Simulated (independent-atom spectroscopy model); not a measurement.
## Electron backscattering and penetration of LaNi₂B₂C

Material: LaNi₂B₂C, density 6.869 g/cm³ (from a DFT-relaxed cell). Simulated by single-scattering Monte Carlo in a thick homogeneous target (6000 tracks per energy, so values carry statistical noise): Dirac partial-wave elastic cross sections of free atoms and continuous slowing down by the Joy-Luo formula, without straggling or secondary electrons. Tracks are followed down to 3 % of the beam energy or 100 eV, whichever is larger.

Beam tilt 30° from the normal.

```tsv
beam (keV)	backscatter coefficient	mean exit energy / beam energy	depth holding 99 % of tracks (nm)	median deposition depth (nm)	radius holding 90 % of exits (nm)
3	0.35	0.71	66	19	34
10	0.36	0.72	410	120	240
20	0.37	0.72	1300	380	760
```

Run: 1.0 s of CPU time on 1 thread of Intel(R) Xeon(R) Processor @ 2.60GHz (shared host), peak memory 0.87 GiB.
